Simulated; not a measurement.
BC$_{3}$:
Space group P6/mmm (No. 191); a = b = 5.145 Å, c = 3.722 Å, α = β = 90.00°, γ = 120.00°

```json
[
 {"atom": "B", "site": "2c", "symmetry": "-6m2", "x": "0.3333", "y": "0.6667", "z": "0.0000"},
 {"atom": "C", "site": "6l", "symmetry": "mm2", "x": "0.1586", "y": "0.3171", "z": "0.0000"}
]
```

Relaxed at zero pressure with DFT-r²SCAN+D4 with PAW potentials.

The volume is lowered by 6 % and shape and atoms relax at that volume. What pressure results, and how do the axes share the change?

1.9 GPa; a -0.2 %, b -0.2 %, c -5.6 %; the energy rises by 3 meV/atom.

The gap sampled on the k-mesh is 0.10 eV before. And after?

0.00 eV: the bands overlap. Occupations were held fixed in this run, as for an insulator.

Give the new structure.


Space group P6/mmm (No. 191); a = b = 5.1329 Å, c = 3.5151 Å, α = β = 90.00°, γ = 120.00°

```csv
atom,site,symmetry,x,y,z
B,2c,-6m2,0.3333,0.6667,0.0000
C,6l,mm2,0.1586,0.3172,0.0000
```

The phase is kept; no other phase was compared at this pressure.

The start of the workflow was typed in or built on a structure type; neither database checked (COD, Materials Project) lists it. Its standing as an ambient phase is unchecked. The r²SCAN+D4 relaxation kept the symmetry of its start. At this level the phase is mechanically unstable. The layers are stacked directly atop each other, and the negative elastic constant is that for sliding them. Its formation energy is positive at this level.

Potentials: the earlier of the program's two PAW sets. The files were generated under PBE; for other functionals the program regenerates the frozen cores, and for LDA and PBEsol the local potential too.
